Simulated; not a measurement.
ZnS (wurtzite, space group No. 186) at seven volumes, plane-wave PAW PBEsol, shape and atoms relaxed at each. One row is withheld.

```csv
V (Å³/atom),P (GPa),gap on the k-mesh (eV)
17.496,9.11,2.57
18.073,5.56,2.42
18.649,?,?
19.226,0.00,2.15
19.803,-2.18,2.02
20.380,-4.02,1.90
20.956,-5.59,1.79
```

**Question.** Fit the shown pressures and predict the withheld one.

**Answer.** P = (3/2)B₀(x^(7/2) − x^(5/2))[1 + (3/4)(B′ − 4)(x − 1)] with x = (V₀/V)^(2/3). Least squares on the six rows gives V₀ = 19.225 Å³/atom, B₀ = 78.4 GPa, B′ = 4.42. At V = 18.649, x = 1.0205 and P = 2.55 GPa. The run itself gave 2.56 GPa.

**Question.** Do the same for the gap.

**Answer.** A parabola in y = ln(V/V₀) gives E_g = 2.15 + (-4.3)y + (2)y² eV; at y = -0.0304 that is 2.28 eV. The run gave 2.29 eV.

Space group P6_3mc (wurtzite). The cell was relaxed with PBEsol under the symmetry of its start.

Potentials: the later of the program's two PAW sets.
